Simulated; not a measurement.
Input file for the program:

Input:
```yaml
crystal:
  lattice:
    - [2.3408188647, 1.3514724017, 11.2570419968]
    - [-2.3408188647, 1.3514724017, 11.2570419968]
    - [0.0, -2.7029448034, 11.2570419968]
  atoms:
    - { symbol: K, position: [0.0, 0.0, 0.0] }
    - { symbol: K, position: [0.7777805309, 0.7777805309, 0.7777805309] }
    - { symbol: K, position: [0.2222194691, 0.2222194691, 0.2222194691] }
kpoints:
  mp_grid: { grid: [10, 10, 10] }
basis: { xc_grid: 2 }
hamiltonian:
  xc: pbesol
  pseudopotentials: { kind: paw }
scf:
  occupations: { method: gaussian, width: 0.1 }
relax:
  f_tol: 0.01
  max_steps: 60
  cell: { stress_tol: 0.004 }
output: { eigenvalues: true }
```

Output (shortened):

```
basis.fft_grid_basis auto: the FFT boxes are laid along the combinations [[1, 0, -1], [0, 1, -1], [0, 0, 1]] of the cell's own vectors, 4.682, 4.682 and 11.577 …
Pseudopotential: K, paw, valence charge 9
Functional definition: PBEsol
Crystal: 3 atoms, lattice volume = 213.673 Å³
Basis set: ecut = 420 eV, 4189 PW (Γ), FFT grids on a1−a3, a2−a3, a3, exchange–correlation on 64×64×160 points (8 copies of the dense FFT grid, shifted against one another)
Bands: 18, of which v1, the nominal top of the filled ones, is band 14 counted from 1 (13 counted from 0)
Symmetry: 12 space group operations
Space group: R-3m (ITA 166), of the structure as read, at distance tolerance 6.0e-5 Å
k-points: 116 of 1000
SCF iter   1: F=—  HF=-4548.092657 eV  |F-HF|=—  |Δ(HF+E_count)|=         —  Δρ=1.12e-3  dr2=1.14e-3  ethr=1.77e-3  ⟨swp⟩=6.1  Hψ=11839  notcnv=0
preconditioner: auto → Kerker (q_TF=auto, 1.933 Å⁻¹)
SCF iter   2: F=—  HF=-4548.092117 eV  |F-HF|=—  |Δ(HF+E_count)|=   5.40e-4  Δρ=5.58e-4  dr2=2.60e-4  ethr=4.24e-6  ⟨swp⟩=2.4  Hψ=4558  notcnv=0
SCF iter   3: F=—  HF=-4548.092116 eV  |F-HF|=—  |Δ(HF+E_count)|=   1.49e-6  Δρ=7.11e-5  dr2=1.74e-5  ethr=9.62e-7  ⟨swp⟩=2.7  Hψ=3575  notcnv=0
SCF iter   4: F=—  HF=-4548.092163 eV  |F-HF|=—  |Δ(HF+E_count)|=   4.76e-5  Δρ=2.45e-5  dr2=3.88e-6  ethr=6.45e-8  ⟨swp⟩=1.0  Hψ=2072  notcnv=0
SCF iter   5: F=—  HF=-4548.092163 eV  |F-HF|=—  |Δ(HF+E_count)|=   2.77e-7  Δρ=5.83e-6  dr2=1.13e-7  ethr=1.44e-8  ⟨swp⟩=1.0  Hψ=2072  notcnv=0
SCF iter   6: F=-4548.092163 eV  HF=-4548.092164 eV  |F-HF|=9.03e-9  |Δ(HF+E_count)|=   5.42e-8  Δρ=1.26e-6  dr2=1.54e-8  ethr=3.70e-10  ⟨swp⟩=6.3  Hψ=9326  notcnv=0
SCF 1 converged in 6 iterations: F = -4548.092163 eV  dr2 = 1.54e-8
relax step   1: F+E_penalty+E_count = -4548.09216350 eV  Δ(F+E_penalty+E_count) = +0.000e0 eV  max|allowed force component| = 1.673e-5 eV/Å  Δτ_max = 0.0000 Å  P = -0.005 GPa  Ω = 213.673 Å³  (6 SCF iters, dr2 threshold 1.00e-7 eV, accepted)
Crystal: 3 atoms, lattice volume = 213.640 Å³
iter 1 solved again at ethr=6.58e-9 eV; its pass at ethr=3.10e-3 eV (dr2=1.78e-6 eV) is discarded
SCF iter   1: F=—  HF=-4548.092186 eV  |F-HF|=—  |Δ(HF+E_count)|=         —  Δρ=2.15e-6  dr2=3.22e-8  ethr=6.58e-9  ⟨swp⟩=2.1  Hψ=12626  notcnv=0
preconditioner: auto → Kerker (q_TF=auto, 1.933 Å⁻¹)
SCF iter   2: F=—  HF=-4548.092185 eV  |F-HF|=—  |Δ(HF+E_count)|=   1.31e-6  Δρ=1.52e-6  dr2=1.83e-8  ethr=1.19e-10  ⟨swp⟩=2.1  Hψ=3290  notcnv=0
SCF iter   3: F=-4548.092185 eV  HF=-4548.092185 eV  |F-HF|=2.37e-10  |Δ(HF+E_count)|=   1.35e-9  Δρ=7.50e-7  dr2=8.77e-10  ethr=3.93e-12  ⟨swp⟩=3.0  Hψ=7646  notcnv=0
SCF 2 converged in 3 iterations: F = -4548.092185 eV  dr2 = 8.77e-10
relax step   2: F+E_penalty+E_count = -4548.09218466 eV  Δ(F+E_penalty+E_count) = -2.116e-5 eV  max|allowed force component| = 1.381e-6 eV/Å  Δτ_max = 0.0000 Å  P = -0.004 GPa  Ω = 213.640 Å³  energy of the carried Pulay correction = +4.306e-8 eV  (3 SCF …
Crystal: 3 atoms, lattice volume = 213.367 Å³
Basis set: ecut = 420 eV, 4195 PW (Γ), FFT grids on a1−a3, a2−a3, a3, exchange–correlation on 64×64×160 points (8 copies of the dense FFT grid, shifted against one another)
iter 1 solved again at ethr=4.62e-7 eV; its pass at ethr=3.10e-3 eV (dr2=1.25e-4 eV) is discarded
SCF iter   1: F=—  HF=-4548.092225 eV  |F-HF|=—  |Δ(HF+E_count)|=         —  Δρ=1.41e-5  dr2=9.07e-7  ethr=4.62e-7  ⟨swp⟩=2.1  Hψ=12629  notcnv=0
preconditioner: auto → Kerker (q_TF=auto, 1.933 Å⁻¹)
SCF iter   2: F=—  HF=-4548.092269 eV  |F-HF|=—  |Δ(HF+E_count)|=   4.38e-5  Δρ=1.05e-5  dr2=5.38e-7  ethr=3.36e-9  ⟨swp⟩=2.0  Hψ=3336  notcnv=0
SCF iter   3: F=—  HF=-4548.092269 eV  |F-HF|=—  |Δ(HF+E_count)|=   1.58e-7  Δρ=6.06e-6  dr2=5.68e-8  ethr=1.99e-9  ⟨swp⟩=2.7  Hψ=3459  notcnv=0
SCF iter   4: F=—  HF=-4548.092269 eV  |F-HF|=—  |Δ(HF+E_count)|=   5.60e-9  Δρ=3.64e-6  dr2=9.72e-9  ethr=2.10e-10  ⟨swp⟩=1.8  Hψ=3008  notcnv=0
SCF iter   5: F=-4548.092269 eV  HF=-4548.092269 eV  |F-HF|=4.59e-10  |Δ(HF+E_count)|=   4.23e-9  Δρ=8.61e-7  dr2=6.48e-10  ethr=3.17e-12  ⟨swp⟩=2.1  Hψ=7841  notcnv=0
SCF 3 converged in 5 iterations: F = -4548.092269 eV  dr2 = 6.48e-10
relax step   3: F+E_penalty+E_count = -4548.09226895 eV  Δ(F+E_penalty+E_count) = -8.429e-5 eV  max|allowed force component| = 1.567e-4 eV/Å  Δτ_max = 0.0002 Å  P = +0.000 GPa  Ω = 213.367 Å³  energy of the carried Pulay correction = +3.982e-7 eV  (5 SCF …
Crystal: 3 atoms, lattice volume = 213.367 Å³
iter 1 solved again at ethr=4.83e-9 eV; its pass at ethr=3.10e-3 eV (dr2=1.31e-6 eV) is discarded
SCF iter   1: F=—  HF=-4548.092270 eV  |F-HF|=—  |Δ(HF+E_count)|=         —  Δρ=1.62e-6  dr2=7.31e-10  ethr=4.83e-9  ⟨swp⟩=4.2  Hψ=19217  notcnv=0
preconditioner: auto → Kerker (q_TF=auto, 1.933 Å⁻¹)
SCF iter   2: F=—  HF=-4548.092269 eV  |F-HF|=—  |Δ(HF+E_count)|=   1.66e-6  Δρ=8.09e-7  dr2=1.97e-10  ethr=2.71e-12  ⟨swp⟩=2.4  Hψ=3742  notcnv=0
SCF iter   3: F=—  HF=-4548.092269 eV  |F-HF|=—  |Δ(HF+E_count)|=   3.07e-8  Δρ=6.31e-8  dr2=1.27e-11  ethr=7.30e-13 (applied; sched 1.00e-12)  ⟨swp⟩=2.0  Hψ=3652  notcnv=0
SCF iter   4: F=—  HF=-4548.092269 eV  |F-HF|=—  |Δ(HF+E_count)|=  5.28e-11  Δρ=1.71e-8  dr2=3.97e-12  ethr=4.69e-14 (applied; sched 1.00e-12)  ⟨swp⟩=1.0  Hψ=2088  notcnv=0
SCF iter   5: F=-4548.092269 eV  HF=-4548.092269 eV  |F-HF|=1.82e-12  |Δ(HF+E_count)|=    0.00e0  Δρ=8.82e-9  dr2=1.80e-13  ethr=1.00e-12  ⟨swp⟩=4.0  Hψ=8475  notcnv=0
SCF 4 converged in 5 iterations: F = -4548.092269 eV  dr2 = 1.80e-13
relax step   4: F+E_penalty+E_count = -4548.09226863 eV  Δ(F+E_penalty+E_count) = +3.150e-7 eV  max|allowed force component| = 1.552e-4 eV/Å  Δτ_max = 0.0000 Å  P = +0.000 GPa  Ω = 213.367 Å³  stress off target by 5.34e-4 GPa  SCF on the basis re-selected at …
basis re-selected at this cell: Δ(F+E_penalty+E_count) = +3.150e-7 eV, ΔP =  0.000 GPa vs the last step
the relaxation is at rest under the 12 symmetry operations that the run kept from its start: a minimum is not shown …
SCF converged after 5 iterations
Stability not checked: this state was not tested for a lower state beside it, because too few of the mixer's solves of this state at the end of the SCF gave a …
Free energy (F): -4548.092269 eV
Harris-Foulkes:  -4548.092269 eV  (|F-HF|=1.82e-12)
Internal energy: -4548.082094 eV  (E = F + TS)
E sigma→0 (E₀):  -4548.087182 eV
Entropy (-TS):   -0.010174 eV (-3.391 meV/atom)
Fermi energy:    1.838283 eV
--- Per-component energies (eV) ---
  E_band       = -423.528813
  E_kinetic    = 755.872762
  E_local      = -2241.996030  (includes V_loc(G=0)·N_el)
  E_nonlocal   = 41.492304
  E_hartree    = 797.219320
  E_xc         = -395.967451
  E_vxc        = -485.075547  (∫ρ·V_xc dr)
  E_paw        = -2285.447704  (= ΣΔE_a)
  E_vpaw       = -88.260932  (= ΣTr[D̂ρ^β])
  E_aug_tail   = -0.000010  (compensation charges beyond the density's cutoff)
  E_ewald      = -1219.578942
  E_core_change = 0.323655  (= ΣΔE_core)
  E_smearing   = -0.010174  (= −TS)
  E_closure    = 0.000000  (closes the sum)
  Σ components = -4548.092269   (vs F -4548.092269, Δ=0.00e0)
  [band-id]    e_kinetic+e_local+e_nonlocal+2·e_hartree+e_vxc+e_vpaw+e_augmentation_tail = -423.528812   (vs E_band -423.528813, Δ=6.21e-7)
--- Forces (eV/Å), atoms counted from 1 ---
  atom   1  K      0.00000000     0.00000000     0.00000000
  atom   2  K      0.00000000     0.00000000    -0.00015521
  atom   3  K      0.00000000     0.00000000     0.00015521
  max |Σ_I F_I| component: 0.0 eV/Å
--- Stress (GPa, compression-positive) ---
        0.000448       0.000000       0.000000
        0.000000       0.000448       0.000000
        0.000000       0.000000       0.000534
  P = ⅓ Tr σ = 0.0005 GPa (0.005 kbar)
--- Band table (eV; the first three rows and the last of 116) ---
  k-point 0: bands = ["-30.1176", "-30.1141", "-30.1139", "-13.6877", "-13.6877", "-13.6376", "-13.6376", "-13.6372", "-13.6372", "-13.6289", "-13.6289", "-13.6284", "-0.3580", "0.9307", "0.9310", "3.9022", "3.9069", "5.9015"]
  k-point 1: bands = ["-30.1172", "-30.1140", "-30.1136", "-13.6889", "-13.6847", "-13.6430", "-13.6407", "-13.6392", "-13.6385", "-13.6346", "-13.6298", "-13.6294", "-0.2500", "0.9481", "1.1079", "3.8498", "4.0508", "5.5430"]
  k-point 2: bands = ["-30.1162", "-30.1135", "-30.1130", "-13.6882", "-13.6831", "-13.6556", "-13.6500", "-13.6481", "-13.6433", "-13.6422", "-13.6323", "-13.6321", "0.0676", "1.1555", "1.4676", "3.8843", "4.2323", "4.7915"]
  k-point 115: bands = ["-30.1165", "-30.1163", "-30.1128", "-13.7071", "-13.6484", "-13.6483", "-13.6402", "-13.6402", "-13.6319", "-13.6319", "-13.6316", "-13.6316", "-0.0202", "-0.0201", "2.2065", "2.4504", "5.3603", "5.3769"]
--- Relaxed structure (3 steps of the walk, 3 accepted, 1 SCFs on fresh bases) ---
  F+E_penalty+E_count = -4548.09226863 eV   max|allowed force component| = 1.552e-4 eV/Å   (the final SCF, on the basis selected at the relaxed cell)
  cell:  # Å, volume = 213.3670 Å³
    - [2.3350139401895005, 1.3481209269299361, 11.296855831883573]
    - [-2.3350139401895005, 1.3481209269299361, 11.296855831883573]
    - [0.0, -2.6962418538598705, 11.296855831883573]
  atoms:
    - { symbol: K, position: [0.0, 0.0, 0.0] }
    - { symbol: K, position: [0.7777871459455146, 0.7777871459455146, 0.7777871459455147] }
    - { symbol: K, position: [0.2222128540544852, 0.2222128540544852, 0.22221285405448524] }
```

Cost: roughly 70 core-seconds on shared cores.

The workflow started from a Materials Project entry (that database holds measured and hypothetical structures alike); the Crystallography Open Database copy checked does not list it. It is not the phase usual at ambient conditions (space group No. 229). The cell was relaxed with PBEsol under the symmetry of its start; whether a distortion lowers the energy is not shown.

Potentials: the later of the program's two PAW sets.

The program is a plane-wave DFT code.
